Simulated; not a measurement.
hypothetical Hf (diamond)

```
CELL_PARAMETERS angstrom
      0.00000     6.54458     6.54458
      3.27229     3.27229     6.54458
      3.27229     3.27229     0.00000
ATOMIC_POSITIONS crystal
  Hf 0.00000 0.25000 0.25000
  Hf 0.50000 0.25000 0.25000
  Hf 0.00000 0.00000 0.00000
  Hf 0.50000 0.00000 0.00000
```

A phonon eigenvector at X = (0.5, 0.5, 0.0) is frozen into this cell: atom i moves by Q times the vector below, so Q is the largest atomic displacement, in Å. The cell is held. It is one choice among 2 degenerate patterns. (q is in reciprocal vectors of the primitive cell; the cell shown is doubled to hold the pattern.)

```csv
atom,x,y,z
Hf1,0.000,1.000,0.000
Hf2,0.000,-1.000,0.000
Hf3,1.000,0.000,0.000
Hf4,-1.000,0.000,0.000
```

The numbers are results of PBE (plane waves to 420 eV, PAW, scalar-relativistic), not measurements. k mesh 12×12×12 (Γ-centred), Fermi-Dirac smearing 0.05 eV. Energies are smeared free energies. With partly filled bands, energies and forces of such displacements shift with the k mesh and the smearing. Hf is run without spin polarisation. Hf was placed on the diamond prototype; in this space group it isn't among the measured cells at hand, so it is a hypothetical phase, unless it forms under other conditions; the measured ambient cells at hand have space group No. 194. Hf was relaxed with its symmetry unable to fall. Spin-orbit coupling is left out, though Hf is heavy. The zero of ΔE is the undisplaced structure.

Successive frames, forces in eV/Å:

```csv
frame,ΔE (eV/cell),F on Hf1,F on Hf2,F on Hf3,F on Hf4
Q = -0.660 Å,-3.239,"(0.000, -1.388, 0.000)","(0.000, 1.388, 0.000)","(-1.388, 0.000, 0.000)","(1.388, 0.000, 0.000)"
Q = -0.550 Å,-2.587,"(0.000, -1.562, 0.000)","(0.000, 1.562, 0.000)","(-1.562, 0.000, 0.000)","(1.562, 0.000, 0.000)"
Q = -0.440 Å,-1.882,"(0.000, -1.620, 0.000)","(0.000, 1.620, 0.000)","(-1.620, 0.000, 0.000)","(1.620, 0.000, 0.000)"
Q = -0.330 Å,-1.184,"(0.000, -1.525, 0.000)","(0.000, 1.525, 0.000)","(-1.525, 0.000, 0.000)","(1.525, 0.000, 0.000)"
```

Task: What are the energy and the forces in the next frame, Q = -0.220 Å?

Result: ΔE (eV/cell) = -0.570.

```csv
atom,Fx,Fy,Fz
Hf1,0.000,-1.221,0.000
Hf2,0.000,1.221,0.000
Hf3,-1.221,0.000,0.000
Hf4,1.221,0.000,0.000
```

(A displaced cell: forces are minus the slopes of the energy, force constants its curvatures, and phonons follow from these.)
